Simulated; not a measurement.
Input file for the program:

Input:
```yaml
crystal:
  lattice:
    - [2.3872022133, -8.6601617691, 0.0]
    - [2.3872022133, 8.6601617691, 0.0]
    - [0.0, 0.0, 4.5286415031]
  atoms:
    - { symbol: Ca, position: [0.8982395458, 0.1017604542, 0.25] }
    - { symbol: Ca, position: [0.1017604542, 0.8982395458, 0.75] }
    - { symbol: Bi, position: [0.5633924595, 0.4366075405, 0.25] }
    - { symbol: Bi, position: [0.4366075405, 0.5633924595, 0.75] }
    - { symbol: Bi, position: [0.2571068545, 0.7428931455, 0.25] }
    - { symbol: Bi, position: [0.7428931455, 0.2571068545, 0.75] }
kpoints:
  mp_grid: { grid: [9, 9, 9] }
  band_path:
    path:
      - [[0.0, 0.0, 0.0], [-0.5, 0.5, 0.0], [-0.2689961861, 0.7310038139, 0.0]]  # Γ-Y-C_0
      - [[0.2689961861, 0.2689961861, 0.0], [0.0, 0.0, 0.0], [0.0, 0.0, 0.5], [0.2689961861, 0.2689961861, 0.5]]  # Σ_0-Γ-Z-A_0
      - [[-0.2689961861, 0.7310038139, 0.5], [-0.5, 0.5, 0.5], [-0.5, 0.5, 0.0]]  # E_0-T-Y
      - [[0.0, 0.0, 0.0], [0.0, 0.5, 0.0], [0.0, 0.5, 0.5], [0.0, 0.0, 0.5], [-0.5, 0.5, 0.5]]  # Γ-S-R-Z-T
    npoints: 10
hamiltonian:
  xc: r2scan
  pseudopotentials: { kind: paw }
scf:
  n_extra_bands: 12
  convergence: { dr2_threshold: 0.0000000001 }
  occupations: { method: gaussian, width: 0.1 }
checkpoint: { write: metal.run }
output:
  forces: true
  stress: true
  eigenvalues: true
  cutoff_correction: 700 eV
  dos:
    e_range: [-15.0, 12.0]
    de: 0.05
    nscf_kmesh: { grid: [14, 14, 14] }
    projected: { site_lists: { cell: [Bi, Ca] } }
```

Output (shortened):

```
Pseudopotential: Ca, paw, valence charge 10
Pseudopotential: Bi, paw, valence charge 15
Functional definition: r2SCAN
Crystal: 6 atoms, lattice volume = 187.246 Å³
Basis set: ecut = 500 eV, 4743 PW (Γ), exchange–correlation on 288×288×144 points (64 copies of the dense FFT grid, shifted against one another)
Bands: 52, of which v1, the nominal top of the filled ones, is band 40 counted from 1 (39 counted from 0)
Symmetry: 8 space group operations
Space group: Cmcm (ITA 63), of the structure as read, at distance tolerance 5.7e-5 Å
k-points: 125 of 729
SCF iter   1: F=—  HF=-53291.182500 eV  |F-HF|=—  |Δ(HF+E_count)|=         —  Δρ=5.13e-3  dr2=1.32e-1  dr2_τ=7.58e-3  ethr=1.77e-3  ⟨swp⟩=11.1  Hψ=33638  notcnv=0  defer=62
preconditioner: auto → Kerker (q_TF=auto, 2.368 Å⁻¹)
SCF iter   2: F=—  HF=-53291.291787 eV  |F-HF|=—  |Δ(HF+E_count)|=   1.09e-1  Δρ=3.17e-3  dr2=6.89e-2  dr2_τ=4.09e-4  ethr=1.65e-4  ⟨swp⟩=2.0  Hψ=9571  notcnv=0  defer=717
SCF iter   3: F=—  HF=-53291.282441 eV  |F-HF|=—  |Δ(HF+E_count)|=   9.35e-3  Δρ=8.06e-4  dr2=5.99e-3  dr2_τ=1.46e-4  ethr=8.61e-5  ⟨swp⟩=2.1  Hψ=7816  notcnv=0  defer=717
SCF iter   4: F=—  HF=-53291.282162 eV  |F-HF|=—  |Δ(HF+E_count)|=   2.79e-4  Δρ=2.49e-4  dr2=4.11e-4  dr2_τ=6.55e-6  ethr=7.48e-6  ⟨swp⟩=2.0  Hψ=6787  notcnv=0  defer=717
SCF iter   5: F=—  HF=-53291.282213 eV  |F-HF|=—  |Δ(HF+E_count)|=   5.13e-5  Δρ=9.17e-5  dr2=5.93e-5  dr2_τ=4.37e-7  ethr=5.14e-7  ⟨swp⟩=2.0  Hψ=7056  notcnv=0  defer=717
SCF iter   6: F=—  HF=-53291.282213 eV  |F-HF|=—  |Δ(HF+E_count)|=   5.10e-8  Δρ=3.53e-5  dr2=6.11e-6  dr2_τ=1.06e-7  ethr=7.41e-8  ⟨swp⟩=2.0  Hψ=7746  notcnv=0  defer=717
SCF iter   7: F=—  HF=-53291.282366 eV  |F-HF|=—  |Δ(HF+E_count)|=   1.53e-4  Δρ=1.11e-5  dr2=3.71e-7  dr2_τ=1.80e-8  ethr=7.63e-9  ⟨swp⟩=2.0  Hψ=8006  notcnv=0  defer=717
SCF iter   8: F=—  HF=-53291.282366 eV  |F-HF|=—  |Δ(HF+E_count)|=   1.45e-7  Δρ=3.59e-6  dr2=6.01e-8  dr2_τ=7.28e-10  ethr=4.64e-10  ⟨swp⟩=2.0  Hψ=10471  notcnv=0  defer=717
SCF iter  12: F=-53291.282366 eV  HF=-53291.282366 eV  |F-HF|=3.64e-11  |Δ(HF+E_count)|=  2.18e-11  Δρ=4.76e-8  dr2=5.11e-12  dr2_τ=1.70e-13  ethr=1.00e-12  ⟨swp⟩=12.6  Hψ=31225  notcnv=0
SCF 1 converged in 12 iterations: F = -53291.282366 eV  dr2 = 5.11e-12
NSCF: frozen V_eff on 114 k-points
NSCF: frozen V_eff on 456 k-points
WARN: pass on a band path, mesh or list of k-points …
SCF converged after 12 iterations
Free energy (F): -53291.282366 eV
Harris-Foulkes:  -53291.282366 eV  (|F-HF|=3.64e-11)
Internal energy: -53291.271881 eV  (E = F + TS)
E sigma→0 (E₀):  -53291.277124 eV
Entropy (-TS):   -0.010485 eV (-1.747 meV/atom)
Estimated correction to a cutoff of 700 eV: -0.005422 eV
Fermi energy:    9.986944 eV
--- Per-component energies (eV) ---
  E_band       = -711.680790
  E_kinetic    = 1763.686105
  E_local      = -7421.593675  (includes V_loc(G=0)·N_el)
  E_nonlocal   = 2366.933846
  E_hartree    = 2416.283879
  E_xc         = -835.631672
  E_vxc        = -1012.524861  (∫ρ·V_xc dr)
  E_paw        = -44484.071721  (= ΣΔE_a)
  E_vpaw       = -1307.651021  (= ΣTr[D̂ρ^β])
  E_aug_tail   = -0.001095  (compensation charges beyond the density's cutoff)
  E_vtau       = 66.902090  (kinetic-family band-sum trace: ∫τ·v_τ [+ j·A + Jᵃ·Aᵃ] dr)
  E_ewald      = -7099.938407
  E_core_change = 3.060858  (= ΣΔE_core)
  E_smearing   = -0.010485  (= −TS)
  E_closure    = 0.000000  (closes the sum)
  Σ components = -53291.282366   (vs F -53291.282366, Δ=0.00e0)
  [band-id]    e_kinetic+e_local+e_nonlocal+2·e_hartree+e_vxc+e_vpaw+e_augmentation_tail+e_vtau = -711.680852   (vs E_band -711.680790, Δ=-6.21e-5)
--- Forces (eV/Å), atoms counted from 1 ---
  atom   1  Ca     0.00000000     0.00190837     0.00000000
  atom   2  Ca     0.00000000    -0.00190837     0.00000000
  atom   3  Bi     0.00000000     0.00014540     0.00000000
  atom   4  Bi     0.00000000    -0.00014540     0.00000000
  atom   5  Bi     0.00000000     0.00024892     0.00000000
  atom   6  Bi     0.00000000    -0.00024892     0.00000000
  max |Σ_I F_I| component: 2.17e-19 eV/Å
--- Stress (GPa, compression-positive) ---
       -0.002415       0.000000       0.000000
        0.000000      -0.001380       0.000000
        0.000000       0.000000      -0.004791
  P = ⅓ Tr σ = -0.0029 GPa (-0.029 kbar)
--- Band table (eV; the first three rows and the last of 125) ---
  k-point 0: bands = ["-33.3499", "-33.3481", "-13.6219", "-13.5663", "-13.5204", "-13.5193", "-13.5161", "-13.4882", "-13.4753", "-13.4667", "-13.4502", "-13.3841", "-13.3800", "-13.3751", "-13.3612", "-13.3145", "-13.3018", "-13.2896", "-13.2834", …
  k-point 1: bands = ["-33.3498", "-33.3481", "-13.6164", "-13.5621", "-13.5383", "-13.5269", "-13.5235", "-13.4870", "-13.4850", "-13.4587", "-13.4390", "-13.3835", "-13.3795", "-13.3734", "-13.3628", "-13.2993", "-13.2977", "-13.2929", "-13.2773", …
  k-point 2: bands = ["-33.3494", "-33.3480", "-13.6009", "-13.5703", "-13.5530", "-13.5498", "-13.5316", "-13.5003", "-13.4889", "-13.4469", "-13.4067", "-13.4048", "-13.3876", "-13.3789", "-13.3218", "-13.3022", "-13.2856", "-13.2731", "-13.2675", …
  k-point 124: bands = ["-33.3485", "-33.3482", "-13.6082", "-13.6004", "-13.5530", "-13.5379", "-13.5240", "-13.5200", "-13.5018", "-13.4754", "-13.4251", "-13.4100", "-13.3509", "-13.3335", "-13.2906", "-13.2597", "-13.2477", "-13.2460", "-13.2401", …
```

Cost: roughly 8 core-minutes on shared cores.

The first step of the workflow began from a Materials Project structure, measured or hypothetical; the Crystallography Open Database copy checked does not list it. Its standing as an ambient phase is unchecked. The cell was relaxed with r²SCAN under the symmetry of its start; its stability against distortions is not shown here. Scalar-relativistic: spin–orbit coupling is off unless named, which matters more the heavier the elements.

Potentials: the later of the program's two PAW sets.

The program is a plane-wave DFT code.
